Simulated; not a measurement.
ZnO in space group P6_3mc (No. 186; Zn on 2a, Zn on 2b, O on 2a, O on 2b) under volume change, LDA in a plane-wave PAW code, shape and atoms relaxed at each volume.

```
V (Å³/atom)  E − E(relaxed) (meV/atom)  P (GPa)  gap on the k-mesh (eV)
-----------  -------------------------  -------  ----------------------
10.303                            54.9    18.80                    0.89
10.642                            23.0    11.48                    0.84
10.982                             5.5     5.28                    0.79
11.322                             0.0     0.02                    0.75
11.661                             4.9    -4.44                    0.70
12.001                            18.4    -8.23                    0.66
12.341                            39.3   -11.45                    0.61
```

What does a third-order Birch–Murnaghan fit give for V₀, B₀ and B′?

V₀ = 11.32 Å³/atom, B₀ = 161 GPa, B′ = 4.5.

How does the gap respond to pressure near equilibrium?

dE_g/d ln V ≈ -1.5 eV, so dE_g/dP = −(dE_g/d ln V)/B₀ ≈ 9.4 meV/GPa (for the gap sampled on this mesh).

A made-up cell: these elements were put on the sites of a structure type. Its sites differ from those of the usual phase in this space group: another stacking or structure type. The LDA relaxation kept the symmetry of its start; its stability against distortions is not shown here.

Potentials: the later of the program's two PAW sets.
